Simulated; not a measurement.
CmCl₃ in the BiI3-type structure

Level of theory: DFT, PBE+U (U_eff = 4 eV on Cm 5f), scalar-relativistic, collinear spin; plane waves to 420 eV with PAW datasets, 4×4×4 k-mesh, Gaussian smearing of 0.05 eV; PAW files: the program's generated set soft_2.

```
Cm Cl
1.0
     3.63749    2.10011    6.72035
    -3.63749    2.10011    6.72035
     0.00000   -4.20021    6.72035
Cm Cl
2 6
Direct
  0.33302 0.33302 0.33302
  0.66698 0.66698 0.66698
  0.07691 0.69322 0.45910
  0.45910 0.07691 0.69322
  0.69322 0.45910 0.07691
  0.92309 0.30678 0.54090
  0.54090 0.92309 0.30678
  0.30678 0.54090 0.92309
```

The start was a prototype's sites filled with these elements. The Crystallography Open Database lists the compound in space group P63/m, so this is a trial structure.

Magnetic state: ferromagnetic, site spin moments Cm 6.72 μB.

The cell is relaxed to zero pressure at this level.

Path: Γ–T–H2 | H0–L–Γ–S0 | S2–F–Γ, with Γ = (0.000, 0.000, 0.000), T = (-0.500, -0.500, -0.500), H2 = (-0.500, -0.232, -0.768), H0 = (-0.232, 0.232, -0.500), L = (0.000, 0.000, -0.500), S0 = (0.000, 0.366, -0.366), S2 = (-0.366, 0.000, -0.634), F = (-0.500, 0.000, -0.500) in reciprocal vectors of the calculation's cell.

Problem. Is it a metal or an insulator, and if it has a gap, where are the band edges on this path?

Solution. An insulator with a gap of 4.68 eV on the path, the valence band topping at Γ and the conduction band bottoming between H0 and L; the smallest direct gap is 4.69 eV.

Bands as a text map, energy in eV from the Fermi level (dashes), each leg drawn with the same width, + spin up, o spin down, # both:
```
  5.57 |++++##+ +++#################+++++++################++++
  5.14 |++++++####################+++++++++++############++++++
  4.71 |        o####++++++########+       +##++++########+    
  4.29 |ooooooo#####oooooo########oooooooooo##############ooooo
  3.86 |oooo###ooooooooooooooooooo#oooooooo#oooooooooooooo#oooo
  3.43 |oo##ooooooo###################ooo#####################o
  3.00 |+++++++++++++++++++++++++++++++++++++++++++++++++++++++
  2.57 |#######################################################
  2.14 |ooooooooooooooooooooooooooooooooooooooooooooooooooooooo
  1.71 |                                                       
  1.29 |                                                       
  0.86 |                                                       
  0.43 |                                                       
  0.00 |-------------------------------------------------------
 -0.43 |                                                       
 -0.86 |                                                       
 -1.29 |                                                       
 -1.71 |                                                       
 -2.14 |+                            +++++                   ++
 -2.57 |##########++++++++++++++++##########+++++++++++++++####
 -3.00 |#######################################################
 -3.43 |#######################################################
 -3.86 |#######################################################
 -4.29 |#######################################################
 -4.71 |####ooooooo############################################
 -5.14 |+++++++++++                  +++++                  +++
 -5.57 |+++++++++++++++++++++++++++++++++++++++++++++++++++++++
 -6.00 |                                                       
        Γ      T      HH       L       Γ       SS      F      Γ
```

Formal charges Cm³⁺, Cl⁻ leave Cm³⁺ with an open 5f⁷ shell. A part-filled shell gives a gap only if something splits it: here on each such atom exchange fills one spin channel and leaves the other empty, so the half-filled shell acts almost as a closed one, and the gap is 4.68 eV.

Within 0.6 eV of the edges the projected states are 94 % Cl 3p at the top of the valence band and 84 % Cm 5f at the bottom of the conduction band. The lowest excitation takes an electron from Cl to Cm, the pattern of a charge-transfer insulator.

For elements this heavy, spin–orbit coupling would shift levels and gaps; it isn't included here. The run wasn't fully tested for a lower electronic state. Site moments are of spin, integrated over atomic spheres. The structure is built of weakly bound layers, and this functional has no dispersion term, so their spacing and all that hangs on it (volume, the soft elastic constants, low modes, dielectric constants) are poorly given.

Timing: the run behind this (8 atoms in its input, 3 SCF iterations) needed 88 s (wall time) on 4 threads (processor not recorded). The program was a development build.
